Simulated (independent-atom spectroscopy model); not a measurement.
Model calculation of the angle-resolved photoelectron peak ratio of a uniform film on a substrate, with effective attenuation lengths from TPP-2M inelastic mean free paths (nominal band gaps) corrected for elastic scattering by the single-scattering albedo, Dirac-Hartree-Slater cross sections, magic-angle geometry in the dipole approximation. Angles are from the surface normal. Film SiC (2.89 g/cm³) on Al₂O₃ (3.95 g/cm³), photon energy 9251.7 eV, peaks Si 1s (film) and Al 1s (substrate).

Attenuation lengths: 11.5 nm for the film peak in the film, 11.9 nm for the substrate peak in the film and 12.7 nm in the substrate.

Task: The model is R = R∞·[1 − exp(−d/(L_f cos θ))]/exp(−d/(L_s cos θ)), with L_f and L_s the lengths of the film and substrate peaks in the film, and R∞ = 1.130 the ratio of the two bulk signals. How thick is the film?

```tsv
emission angle (°)	film/substrate ratio
0	0.438
10	0.446
20	0.471
30	0.519
40	0.602
45	0.664
50	0.748
55	0.866
```

Result: d = 3.8 nm. At normal emission 1 − exp(−d/L_f) = 0.282 and exp(−d/L_s) = 0.726, which gives R ≈ 0.438.
